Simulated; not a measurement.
Here is the system:

Relaxed TiCdO3 (space group R-3):

```xyz
10
Lattice="2.5907 1.4957 4.8699 -2.5907 1.4957 4.8699 0.0000 -2.9915 4.8699" Properties=species:S:1:pos:R:3 pbc="T T T"
Ti     0.0000     0.0000    12.4246
Ti     0.0000     0.0000     2.1851
Cd     0.0000     0.0000     9.3025
Cd     0.0000     0.0000     5.3073
O      0.9423     1.7457     6.2171
O     -0.9423    -1.7457     8.3926
O     -1.9830    -0.0568     6.2171
O      1.9830     0.0568     8.3926
O      1.0407    -1.6889     6.2171
O     -1.0407     1.6889     8.3926
```

A phonon eigenvector at Γ is frozen into this cell: atom i moves by Q times the vector below, so Q is the largest atomic displacement, in Å. The cell is held. It is one choice among 2 degenerate patterns.

```tsv
atom	x	y	z
Ti1	0.143	0.263	0.000
Ti2	-0.143	-0.263	0.000
Cd3	-0.027	0.011	0.000
Cd4	0.027	-0.011	0.000
O5	0.067	-0.153	0.061
O6	-0.067	0.153	-0.061
O7	-0.616	0.404	0.604
O8	0.616	-0.404	-0.604
O9	0.208	0.717	-0.665
O10	-0.208	-0.717	0.665
```

Calculation: LDA (plane waves to 420 eV, PAW, scalar-relativistic). k mesh 8×8×8 (Γ-centred), Fermi-Dirac smearing 0.05 eV. The energy includes the smearing's −TS. Left out: 6 of 13 points, with atoms too close for the PAW data. TiCdO3 is run without spin polarisation. TiCdO3 was relaxed with its symmetry unable to fall. The zero of ΔE is the undisplaced structure.

The scan covers Q from -0.140 to 0.140 Å in 7 points.

### Question
Is the energy the same for displacements of ±0.140 Å, and if not, which side lies higher?

### Answer
Not even: the negative side lies higher at ±0.140 Å.

### Question
Is this a single well or a double well?

### Answer
A single well with its minimum at or next to zero displacement.

### Question
Which space group does the distorted structure have?

### Answer
P-1 (No. 2), lowered from R-3.

### Question
What is the energy change at Q = 0.140 Å?

### Answer
926 meV/cell.

### Question
What harmonic wavenumber does the curvature at Q = 0 give?

### Answer
603 cm⁻¹.

(For displaced atoms, the force is minus the slope of the energy, and its curvature is a force constant, which sets phonon frequencies.)
